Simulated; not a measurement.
According to the unnamed program at the r²SCAN level (PAW), MgSe in the zinc blende structure (F-43m) relaxes to a = 5.947 Å. Se has 4 nearest neighbours from 2.58 Å (tetrahedral); Mg has 4 nearest neighbours from 2.58 Å (tetrahedral). Its formation energy from the elements is -1.47 eV/atom, with no fitted shifts.

The Kohn–Sham gap is 3.33 eV (direct). The valence maximum lies at Γ and the conduction minimum at Γ. The screened hybrid HSE06 puts the gap at 3.62 eV. Gap from r²SCAN with spin–orbit coupling: 3.21 eV. Electrons at the band edge weigh 0.21 mₑ (isotropic).

The bulk modulus is 49.6 GPa. Bader charges are Se -1.65, Mg +1.65 e.

A made-up cell: these elements were put on the sites of a structure type; the Crystallography Open Database copy checked does not list it. COD files the formula under space group No. 225. Whether it is the stable phase at ambient conditions was not checked. The r²SCAN relaxation kept the symmetry of its start; its stability against distortions is not shown here. The references are the lowest solids computed at this level, not always the standard phases. Spin–orbit coupling is left out wherever it is not named.

Potentials: the later of the program's two PAW sets.
